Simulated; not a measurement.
Ta$_{2}$CF$_{2}$:
```yaml
crystal:
  lattice:
    - [3.20698, 0.00000, 0.00000]
    - [-1.60349, 2.77733, 0.00000]
    - [0.00000, 0.00000, 36.00000]
  atoms:
    - { symbol: F, position: [0.33333, 0.66667, 0.43087] }
    - { symbol: Ta, position: [0.66667, 0.33333, 0.46978] }
    - { symbol: C, position: [0.00000, 0.00000, 0.50000] }
    - { symbol: Ta, position: [0.33333, 0.66667, 0.53022] }
    - { symbol: F, position: [0.66667, 0.33333, 0.56913] }
```
Free-standing layer in the xy plane with vacuum along z and no interaction between images.

Relaxed with PBE. Special points in fractions of this cell's reciprocal vectors: Γ (0.000, 0.000, 0.000); M (0.500, 0.000, 0.000); K (0.333, 0.333, 0.000).

### Question
List the band energies nearest the Fermi level at these points for DFT-PBE with spin–orbit coupling with PAW potentials.

### Answer
In eV from the Fermi level; about four levels below and three above (degenerate sets whole), none deeper than 8.9 eV; points with the same levels are listed once.

```json
[
 {"k": "Γ", "below": "-1.68 -1.68 -0.43 -0.43", "above": "0.58 0.58 1.41 1.41"},
 {"k": "M", "below": "-4.76 -4.76 -3.91 -3.91", "above": "1.40 1.40 1.66 1.66"},
 {"k": "K", "below": "-0.74 -0.74 -0.54 -0.54", "above": "2.02 2.02 2.17 2.17"}
]
```

Space group P-3m1 (M2XT2 MXene (fcc sites)-type). The layer was typed in or built on a layer type; whether it exists free-standing was not checked. The cell was relaxed with PBE under the symmetry of its start; its stability against distortions is not shown here. The run is not spin-polarised.

Potentials: the later of the program's two PAW sets.
